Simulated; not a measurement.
Input:

Input:
```yaml
crystal:
  lattice:
    - [0.0, 3.8192965527, 3.8192965527]
    - [3.8192965527, 0.0, 3.8192965527]
    - [3.8192965527, 3.8192965527, 0.0]
  atoms:
    - { symbol: Zn, position: [0.5, 0.0, 0.0] }
    - { symbol: Zn, position: [0.5, 0.0, 0.5] }
    - { symbol: Zn, position: [0.0, 0.5, 0.5] }
    - { symbol: Zn, position: [0.0, 0.5, 0.0] }
    - { symbol: Zn, position: [0.5, 0.5, 0.0] }
    - { symbol: Zn, position: [0.0, 0.0, 0.5] }
    - { symbol: Zn, position: [0.5, 0.5, 0.5] }
    - { symbol: Tc, position: [0.0, 0.0, 0.0] }
kpoints:
  mp_grid: { grid: [9, 9, 9] }
hamiltonian:
  xc: r2scan
  pseudopotentials: { kind: paw }
scf:
  occupations: { method: gaussian, width: 0.1 }
relax:
  f_tol: 0.01
  max_steps: 60
  cell: { stress_tol: 0.015 }
output: { eigenvalues: true }
```

Output (shortened):

```
Pseudopotential: Zn, paw, valence charge 12
Pseudopotential: Tc, paw, valence charge 15
Functional definition: r2SCAN
Crystal: 8 atoms, lattice volume = 111.424 Å³
Basis set: ecut = 500 eV, 2741 PW (Γ), exchange–correlation on 160×160×160 points (64 copies of the dense FFT grid, shifted against one another)
Bands: 60, of which v1, the nominal top of the filled ones, is band 50 counted from 1 (49 counted from 0)
Symmetry: 48 space group operations
Space group: Fm-3m (ITA 225), of the structure as read, at distance tolerance 4.8e-5 Å
k-points: 35 of 729
SCF iter   1: F=—  HF=-28691.395078 eV  |F-HF|=—  |Δ(HF+E_count)|=         —  Δρ=6.39e-2  dr2=1.24e1  dr2_τ=7.11e-1  ethr=3.10e-3  ⟨swp⟩=8.7  Hψ=9032  notcnv=0  defer=18
preconditioner: auto → Kerker (q_TF=auto, 2.675 Å⁻¹)
SCF iter   2: F=—  HF=-28689.974480 eV  |F-HF|=—  |Δ(HF+E_count)|=    1.42e0  Δρ=3.73e-2  dr2=1.41e0  dr2_τ=1.31e0  ethr=3.10e-3  ⟨swp⟩=3.0  Hψ=4190  notcnv=0  defer=113
SCF iter   3: F=—  HF=-28689.915253 eV  |F-HF|=—  |Δ(HF+E_count)|=   5.92e-2  Δρ=2.01e-2  dr2=9.68e-1  dr2_τ=4.76e-2  ethr=1.43e-3  ⟨swp⟩=3.1  Hψ=4309  notcnv=0  defer=120
SCF iter   4: F=—  HF=-28689.828871 eV  |F-HF|=—  |Δ(HF+E_count)|=   8.64e-2  Δρ=1.09e-2  dr2=2.29e-1  dr2_τ=4.73e-3  ethr=9.78e-4  ⟨swp⟩=2.9  Hψ=3892  notcnv=0  defer=120
SCF iter   5: F=—  HF=-28689.798891 eV  |F-HF|=—  |Δ(HF+E_count)|=   3.00e-2  Δρ=3.09e-3  dr2=1.45e-2  dr2_τ=1.30e-3  ethr=2.31e-4  ⟨swp⟩=2.2  Hψ=4120  notcnv=0  defer=117
SCF iter   6: F=—  HF=-28689.799501 eV  |F-HF|=—  |Δ(HF+E_count)|=   6.10e-4  Δρ=1.05e-3  dr2=2.45e-3  dr2_τ=2.43e-5  ethr=1.46e-5  ⟨swp⟩=2.0  Hψ=3509  notcnv=0  defer=117
SCF iter   7: F=—  HF=-28689.799555 eV  |F-HF|=—  |Δ(HF+E_count)|=   5.37e-5  Δρ=4.69e-4  dr2=1.03e-4  dr2_τ=9.23e-6  ethr=2.47e-6  ⟨swp⟩=2.0  Hψ=3630  notcnv=0  defer=117
SCF iter   8: F=—  HF=-28689.799660 eV  |F-HF|=—  |Δ(HF+E_count)|=   1.06e-4  Δρ=1.50e-4  dr2=2.40e-5  dr2_τ=1.28e-6  ethr=1.04e-7  ⟨swp⟩=2.0  Hψ=3692  notcnv=0  defer=117
SCF iter  12: F=-28689.799661 eV  HF=-28689.799661 eV  |F-HF|=4.10e-8  |Δ(HF+E_count)|=   7.41e-9  Δρ=5.59e-6  dr2=7.89e-8  dr2_τ=1.00e-8  ethr=1.01e-10  ⟨swp⟩=10.6  Hψ=12703  notcnv=0
SCF 1 converged in 12 iterations: F = -28689.799661 eV  dr2 = 7.89e-8
relax step   1: F+E_penalty+E_count = -28689.79966091 eV  Δ(F+E_penalty+E_count) = +0.000e0 eV  max|allowed force component| = 0.0 eV/Å  Δτ_max = 0.0000 Å  P = -0.017 GPa  Ω = 111.424 Å³  (12 SCF iters, dr2 threshold 1.00e-7 eV, accepted)
Crystal: 8 atoms, lattice volume = 111.410 Å³
iter 1 solved again at ethr=7.09e-10 eV; its pass at ethr=3.10e-3 eV (dr2=7.01e-7 eV) is discarded
SCF iter   1: F=—  HF=-28689.799665 eV  |F-HF|=—  |Δ(HF+E_count)|=         —  Δρ=1.95e-5  dr2=6.96e-7  dr2_τ=1.18e-6  ethr=7.09e-10  ⟨swp⟩=2.1  Hψ=8689  notcnv=0
preconditioner: auto → Resta (q_TF=auto, 2.675 Å⁻¹)
SCF iter   2: F=—  HF=-28689.799666 eV  |F-HF|=—  |Δ(HF+E_count)|=   1.26e-6  Δρ=7.77e-6  dr2=6.62e-8  dr2_τ=5.21e-8  ethr=7.03e-10  ⟨swp⟩=2.0  Hψ=3681  notcnv=0
SCF iter   3: F=—  HF=-28689.799666 eV  |F-HF|=—  |Δ(HF+E_count)|=   1.14e-8  Δρ=5.11e-6  dr2=6.31e-8  dr2_τ=4.90e-9  ethr=6.69e-11  ⟨swp⟩=2.0  Hψ=3814  notcnv=0
SCF iter   4: F=—  HF=-28689.799666 eV  |F-HF|=—  |Δ(HF+E_count)|=   3.35e-9  Δρ=2.79e-6  dr2=1.22e-8  dr2_τ=2.33e-9  ethr=6.38e-11  ⟨swp⟩=2.5  Hψ=3210  notcnv=0
SCF iter   5: F=—  HF=-28689.799666 eV  |F-HF|=—  |Δ(HF+E_count)|=   1.81e-9  Δρ=2.15e-6  dr2=4.21e-9  dr2_τ=1.08e-9  ethr=1.23e-11  ⟨swp⟩=2.0  Hψ=3801  notcnv=0
SCF iter   6: F=—  HF=-28689.799666 eV  |F-HF|=—  |Δ(HF+E_count)|=  2.84e-10  Δρ=1.08e-6  dr2=2.43e-9  dr2_τ=2.14e-10  ethr=4.25e-12  ⟨swp⟩=2.0  Hψ=3576  notcnv=0
SCF iter   7: F=-28689.799666 eV  HF=-28689.799666 eV  |F-HF|=4.37e-11  |Δ(HF+E_count)|=  4.73e-11  Δρ=2.38e-7  dr2=9.65e-11  dr2_τ=2.02e-11  ethr=1.00e-12  ⟨swp⟩=3.4  Hψ=9693  notcnv=0
SCF 2 converged in 7 iterations: F = -28689.799666 eV  dr2 = 9.65e-11
relax step   2: F+E_penalty+E_count = -28689.79966610 eV  Δ(F+E_penalty+E_count) = -5.191e-6 eV  max|allowed force component| = 0.0 eV/Å  Δτ_max = 0.0000 Å  P = -0.001 GPa  Ω = 111.410 Å³  energy of the carried Pulay correction = +4.319e-6 eV  (7 SCF iters, …
Crystal: 8 atoms, lattice volume = 111.410 Å³
iter 1 solved again at ethr=2.60e-8 eV; its pass at ethr=3.10e-3 eV (dr2=2.58e-5 eV) is discarded
SCF iter   1: F=—  HF=-28689.799666 eV  |F-HF|=—  |Δ(HF+E_count)|=         —  Δρ=2.43e-7  dr2=1.04e-10  dr2_τ=2.59e-11  ethr=2.60e-8  ⟨swp⟩=4.0  Hψ=16541  notcnv=0
preconditioner: auto → Resta (q_TF=auto, 2.675 Å⁻¹)
SCF iter   2: F=—  HF=-28689.799666 eV  |F-HF|=—  |Δ(HF+E_count)|=   6.68e-8  Δρ=2.76e-7  dr2=9.18e-11  dr2_τ=3.57e-11  ethr=1.00e-12  ⟨swp⟩=4.1  Hψ=6735  notcnv=0
SCF iter   3: F=—  HF=-28689.799666 eV  |F-HF|=—  |Δ(HF+E_count)|=  2.18e-11  Δρ=1.07e-7  dr2=9.32e-12  dr2_τ=4.37e-13  ethr=1.00e-12  ⟨swp⟩=1.0  Hψ=2100  notcnv=0
SCF iter   4: F=-28689.799666 eV  HF=-28689.799666 eV  |F-HF|=7.28e-12  |Δ(HF+E_count)|=  1.46e-11  Δρ=4.27e-8  dr2=2.46e-12  dr2_τ=4.09e-13  ethr=1.00e-12  ⟨swp⟩=9.2  Hψ=13123  notcnv=0
SCF 3 converged in 4 iterations: F = -28689.799666 eV  dr2 = 2.46e-12
relax step   3: F+E_penalty+E_count = -28689.79966610 eV  Δ(F+E_penalty+E_count) = -6.185e-11 eV  max|allowed force component| = 0.0 eV/Å  Δτ_max = 0.0000 Å  P = -0.001 GPa  Ω = 111.410 Å³  stress off target by 9.51e-4 GPa  SCF on the basis re-selected at …
basis re-selected at this cell: Δ(F+E_penalty+E_count) = -6.185e-11 eV, ΔP =  0.000 GPa vs the last step
the relaxation is at rest under the 48 symmetry operations that the run kept from its start: a minimum is not shown …
SCF converged after 4 iterations
Stability not checked: this state was not tested for a lower state beside it, because too few of the mixer's solves of this state at the end of the SCF gave a …
Free energy (F): -28689.799666 eV
Harris-Foulkes:  -28689.799666 eV  (|F-HF|=7.28e-12)
Internal energy: -28689.792111 eV  (E = F + TS)
E sigma→0 (E₀):  -28689.795888 eV
Entropy (-TS):   -0.007556 eV (-0.944 meV/atom)
Fermi energy:    13.499788 eV
--- Per-component energies (eV) ---
  E_band       = 326.742809
  E_kinetic    = 1541.942650
  E_local      = -11551.964716  (includes V_loc(G=0)·N_el)
  E_nonlocal   = 4577.022749
  E_hartree    = 4685.896462
  E_xc         = -1109.871950
  E_vxc        = -720.313193  (∫ρ·V_xc dr)
  E_paw        = -16212.902866  (= ΣΔE_a)
  E_vpaw       = -2936.959040  (= ΣTr[D̂ρ^β])
  E_aug_tail   = -0.000634  (compensation charges beyond the density's cutoff)
  E_vtau       = 45.222169  (kinetic-family band-sum trace: ∫τ·v_τ [+ j·A + Jᵃ·Aᵃ] dr)
  E_ewald      = -10618.391933
  E_core_change = -1.521873  (= ΣΔE_core)
  E_smearing   = -0.007556  (= −TS)
  E_closure    =  0.000000  (closes the sum)
  Σ components = -28689.799666   (vs F -28689.799666, Δ=0.00e0)
  [band-id]    e_kinetic+e_local+e_nonlocal+2·e_hartree+e_vxc+e_vpaw+e_augmentation_tail+e_vtau = 326.742909   (vs E_band 326.742809, Δ=1.00e-4)
--- Forces (eV/Å), atoms counted from 1 ---
  atom   1  Zn     0.00000000     0.00000000     0.00000000
  atom   2  Zn     0.00000000     0.00000000     0.00000000
  atom   3  Zn     0.00000000     0.00000000     0.00000000
  atom   4  Zn     0.00000000     0.00000000     0.00000000
  atom   5  Zn     0.00000000     0.00000000     0.00000000
  atom   6  Zn     0.00000000     0.00000000     0.00000000
  atom   7  Zn     0.00000000     0.00000000     0.00000000
  atom   8  Tc     0.00000000     0.00000000     0.00000000
  max |Σ_I F_I| component: 0.0 eV/Å
--- Stress (GPa, compression-positive) ---
       -0.000951       0.000000       0.000000
        0.000000      -0.000951       0.000000
        0.000000       0.000000      -0.000951
  P = ⅓ Tr σ = -0.0010 GPa (-0.010 kbar)
--- Band table (eV; the first three rows and the last of 35) ---
  k-point 0: bands = ["-55.0100", "-26.3432", "-26.3432", "-26.3432", "2.3142", "4.5083", "4.5083", "4.5083", "4.5728", "4.6394", "4.6394", "4.8808", "4.8808", "4.8808", "4.9083", "5.3812", "5.3812", "5.3812", "5.5183", "5.5183", "5.5183", "5.5866", "5.5866", …
  k-point 1: bands = ["-55.0100", "-26.3434", "-26.3432", "-26.3432", "2.4194", "4.5220", "4.5383", "4.5383", "4.6001", "4.6657", "4.6657", "4.8950", "4.9089", "4.9089", "4.9345", "5.3686", "5.3946", "5.3946", "5.5127", "5.5127", "5.5408", "5.5908", "5.5908", …
  k-point 2: bands = ["-55.0100", "-26.3442", "-26.3434", "-26.3434", "2.7287", "4.5465", "4.6152", "4.6152", "4.6848", "4.7449", "4.7449", "4.9333", "4.9897", "4.9897", "5.0072", "5.3375", "5.4275", "5.4275", "5.4913", "5.4913", "5.6064", "5.6155", "5.6155", …
  k-point 34: bands = ["-55.0100", "-26.3451", "-26.3448", "-26.3443", "4.5572", "4.8548", "4.8991", "4.9463", "5.0119", "5.0871", "5.1259", "5.1296", "5.1840", "5.1951", "5.2675", "5.3097", "5.3489", "5.3656", "5.4274", "5.4310", "5.4473", "5.4653", …
--- Relaxed structure (2 steps of the walk, 2 accepted, 1 SCFs on fresh bases) ---
  F+E_penalty+E_count = -28689.79966610 eV   max|allowed force component| = 0.0 eV/Å   (the final SCF, on the basis selected at the relaxed cell)
  cell:  # Å, volume = 111.4098 Å³
    - [0.0, 3.819130415761311, 3.819130415761311]
    - [3.819130415761311, 0.0, 3.819130415761311]
    - [3.819130415761311, 3.819130415761311, 0.0]
  atoms:
    - { symbol: Zn, position: [0.5, 0.0, 0.0] }
    - { symbol: Zn, position: [0.5, 0.0, 0.5] }
    - { symbol: Zn, position: [0.0, 0.5, 0.5] }
    - { symbol: Zn, position: [0.0, 0.5, 0.0] }
    - { symbol: Zn, position: [0.5, 0.5, 0.0] }
    - { symbol: Zn, position: [0.0, 0.0, 0.5] }
    - { symbol: Zn, position: [0.5, 0.5, 0.5] }
    - { symbol: Tc, position: [0.0, 0.0, 0.0] }
```

Cost: about 40 core-seconds (a rough figure) on shared cores.

The first step of the workflow began from a Materials Project structure, measured or hypothetical; the Crystallography Open Database copy checked does not list it. The ordered cell is Fm-3m; with Zn and Tc taken as one species it becomes plain fcc, with the same space group and a smaller primitive cell, so it may be an ordered model of a mixed-site phase. Its standing as an ambient phase is unchecked. Symmetry was held in the r²SCAN relaxation; its stability against distortions is not shown here. No spin polarisation was allowed. Spin–orbit coupling is left out wherever it is not named.

Potentials: the later of the program's two PAW sets.

The program is a plane-wave DFT code.
